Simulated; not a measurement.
# Cs₂PdCl₄ (I4/mmm) at 3 levels of theory

One geometry, relaxed with PBE; plane waves with PAW potentials, scalar-relativistic unless the row names spin-orbit coupling. No spin polarisation but for the spin–orbit row. Gaps are the least over mesh and band path; pressure is positive in compression.

```
Cs Pd Cl
1.0
    -3.83572    3.83572    4.72480
     3.83572   -3.83572    4.72480
     3.83572    3.83572   -4.72480
Cs Pd Cl
2 1 4
Direct
  0.75000 0.25000 0.50000
  0.25000 0.75000 0.50000
  0.00000 0.00000 0.00000
  0.21486 0.21486 0.42973
  0.78514 0.78514 0.57027
  0.21486 0.78514 0.00000
  0.78514 0.21486 0.00000
```

```
                       level  cutoff (eV)  k mesh  gap (eV)  pressure (GPa)
                         PBE          420   6×6×6      1.75             0.0
                      r2SCAN          500   6×6×6      2.04            -0.6
PBE with spin-orbit coupling          420   6×6×6      1.68             0.0
```

Spin-orbit coupling matters for the bands of heavy elements and enters only rows that name it.

It was reached by relaxing an invented guess, and it needn't be the stable form of this composition.

Wall-clock times with 7 atoms in the input, where recorded: PBE cell relaxation (2 runs), 24 to 60 s each; PBE single point, 2 min; r2SCAN single point, 3.5 min; PBE single point with spin-orbit coupling, 8.5 min. They ran on one thread of Arm Neoverse V2. Each time covers all that its run computed. The hosts were shared, so the times are rough. The program was a development build.
